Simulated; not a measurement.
Which starts lead to the lowest Na2Te cell?

All numbers below come from DFT PBE, scalar-relativistic, plane waves, PAW. The screen uses 420 eV, coarse Γ-centred meshes (up to 0.6 Å⁻¹ on the start cell), Gaussian smearing of 0.2 eV, tolerances of 0.08 eV/Å and 0.8 GPa and 16 steps at most, with the symmetry of each start kept. No spin polarisation. Energies are free energies per atom, good to about 0.1 eV/atom between metallic cells, end volumes are rough, and groups of ends are read at 0.1 Å.

The candidates are structure types from databases with the species swapped and random cells on Wyckoff sites, with guessed sizes.

| # | made from | sites | V start (Å³/atom) |
| --- | --- | --- | --- |
| 1 | random sites (Immm) | Na 4i; Te 2c | 30.5 |
| 2 | Sr2Bi cell (I4/mmm) | Na 4c, 4e; Te 4e | 30.4 |
| 3 | random sites (Amm2) | Na 4d; Te 2a | 27.5 |
| 4 | Er2In cell (P6_3/mmc) | Na 2a, 2d; Te 2c | 27.0 |
| 5 | random sites (P2_1/m) | Na 4f; Te 2d | 29.5 |
| 6 | random sites (P-6) | Na 3j, 1f; Te 2g | 29.3 |
| 7 | random sites (Cmcm) | Na 4a, 4c; Te 4c | 24.7 |
| 8 | HfSe2 cell (P-3m1) | Na 2d; Te 1a | 26.0 |
| 9 | random sites (Amm2) | Na 4d; Te 2b | 25.5 |
| 10 | Ta2Se cell (P4/nmm) | Na 2c, 2c; Te 2c | 22.8 |
| 11 | random sites (P3m1) | Na 1a, 1b; Te 1b | 29.2 |
| 12 | random sites (R-3m) | Na 6c; Te 3b | 29.0 |
| 13 | Zr2Fe cell (I4/mcm) | Na 8h; Te 4a | 31.8 |
| 14 | Sc2Sb cell (P4/nmm) | Na 2a, 2c; Te 2c | 26.0 |
| 15 | random sites (F222) | Na 8g; Te 4d | 24.7 |
| 16 | random sites (Fmmm) | Na 8c; Te 4a | 29.2 |
| 17 | MgCd2 cell (Cmcm) | Na 4c, 4c; Te 4c | 24.5 |
| 18 | random sites (C2/m) | Na 2b, 2d; Te 2c | 27.6 |
| 19 | random sites (Immm) | Na 4j; Te 2c | 25.7 |
| 20 | FeMo2 cell (Fmmm) | Na 8i; Te 4a | 23.2 |
| 21 | WS2 cell (R3m) | Na 3a, 3a; Te 3a | 20.8 |
| 22 | random sites (I4/mmm) | Na 8i; Te 4c | 31.1 |
| 23 | random sites (C2/c) | Na 8f; Te 4e | 30.3 |
| 24 | SrIn2 cell (P6_3/mmc) | Na 4f; Te 2b | 27.7 |
| 25 | random sites (Immm) | Na 4h; Te 2d | 24.4 |
| 26 | random sites (R-3m) | Na 3b, 6c, 3a; Te 6c | 29.9 |
| 27 | random sites (P4mm) | Na 1b, 1a; Te 1b | 26.1 |
| 28 | random sites (P-6m2) | Na 1e, 1f; Te 1a | 25.7 |
| 29 | Mg2Sn cell (Fm-3m) | Na 8c; Te 4a | 31.3 |
| 30 | random sites (P2) | Na 1c, 1c; Te 1b | 24.5 |
| 31 | HgBr2 cell (Cmc2_1) | Na 4a, 4a; Te 4a | 27.3 |
| 32 | random sites (P6/mmm) | Na 2c; Te 1a | 29.2 |
| 33 | Zr2Ag cell (I4/mmm) | Na 4e; Te 2a | 29.4 |
| 34 | random sites (C2/m) | Na 4f; Te 2c | 27.1 |
| 35 | AuI2 cell (P4_2/mmc) | Na 4i; Te 2e | 29.6 |
| 36 | random sites (Immm) | Na 4f; Te 2b | 24.8 |

Task: Rank the ends, and say which starts fall together.

Result: The lowest end has space group Fm-3m (No. 225) and 32.9 Å³/atom; candidates 19, 25, 29 and 36 all fall into it. The lowest start before relaxing, candidate 29, is one of them. 4 other ends lie within 0.1 eV/atom of it, so the top isn't resolved yet.

| # | E start (eV/atom) | E end (eV/atom) | end group | V end (Å³/atom) | finished | same end as |
| --- | --- | --- | --- | --- | --- | --- |
| 19 | 0.85 | 0.00 | Fm-3m | 32.9 | yes | - |
| 36 | 0.41 | 0.00 | Fm-3m | 32.7 | yes | 19 |
| 25 | 1.56 | 0.00 | I4/mmm | 32.5 | yes | 19 |
| 29 | 0.00 | 0.00 | Fm-3m | 32.2 | yes | 19 |
| 14 | 0.16 | 0.06 | P4/nmm | 30.3 | yes | - |
| 31 | 1.25 | 0.06 | Cmc2_1 | 30.9 | yes | - |
| 4 | 0.09 | 0.07 | P6_3/mmc | 27.9 | yes | - |
| 7 | 0.76 | 0.09 | Cmcm | 29.0 | stopped early | - |
| 23 | 0.84 | 0.12 | C2/c | 42.0 | yes | - |
| 2 | 0.16 | 0.13 | I4/mmm | 30.2 | yes | - |
| 17 | 0.41 | 0.13 | Cmcm | 29.2 | yes | - |
| 33 | 0.64 | 0.16 | I4/mmm | 28.2 | yes | - |
| 1 | 3.42 | 0.16 | I4/mmm | 28.8 | yes | 33 |
| 8 | 0.98 | 0.17 | P-3m1 | 37.0 | yes | - |
| 13 | 0.38 | 0.19 | P4/mmm | 33.8 | yes | - |
| 9 | 0.43 | 0.19 | P4/mmm | 33.9 | yes | 13 |
| 21 | 1.71 | 0.20 | R3m | 31.2 | stopped early | - |
| 12 | 0.46 | 0.20 | R-3m | 39.7 | yes | - |
| 34 | 1.67 | 0.24 | C2/m | 36.9 | yes | - |
| 11 | 1.42 | 0.24 | P-6m2 | 47.6 | yes | - |
| 27 | 3.23 | 0.24 | P4/mmm | 40.7 | yes | - |
| 18 | 1.18 | 0.25 | C2/m | 36.9 | yes | - |
| 15 | 1.50 | 0.28 | I4/mmm | 39.3 | yes | - |
| 16 | 0.83 | 0.28 | Fmmm | 38.6 | yes | 15 |
| 24 | 0.33 | 0.29 | P6_3/mmc | 30.7 | yes | - |
| 32 | 0.91 | 0.30 | P6/mmm | 42.6 | yes | - |
| 20 | 0.83 | 0.30 | Fmmm | 33.5 | stopped early | - |
| 3 | 1.99 | 0.31 | P6/mmm | 41.0 | yes | 32 |
| 30 | 1.09 | 0.38 | Pmmm | 41.4 | yes | - |
| 5 | 1.37 | 0.40 | P2_1/m | 32.3 | stopped early | - |
| 26 | 1.63 | 0.42 | R-3m | 34.2 | stopped early | - |
| 10 | 0.95 | 0.46 | P4/nmm | 39.8 | yes | - |
| 28 | 1.33 | 0.55 | P-6m2 | 40.3 | yes | - |
| 6 | 1.54 | 0.57 | P-6 | 36.8 | yes | - |
| 35 | 1.71 | 0.67 | P4_2/mmc | 37.8 | yes | - |
| 22 | 3.44 | 0.80 | I4/mmm | 54.6 | yes | - |

Energies count from the lowest end; groups are read at 0.1 Å. Cells stopped early, at the step cap or the time limit, are upper bounds. Ends are matched loosely, so a merged end can be a slightly distorted copy, and ends listed apart can be strained forms of one structure.

These runs have no spin–orbit coupling, which can matter for Te. The runs shown took about 38 CPU minutes on Arm Neoverse V1, a shared host. Some types were kept out of the candidates beforehand, so the set may lack a known form.
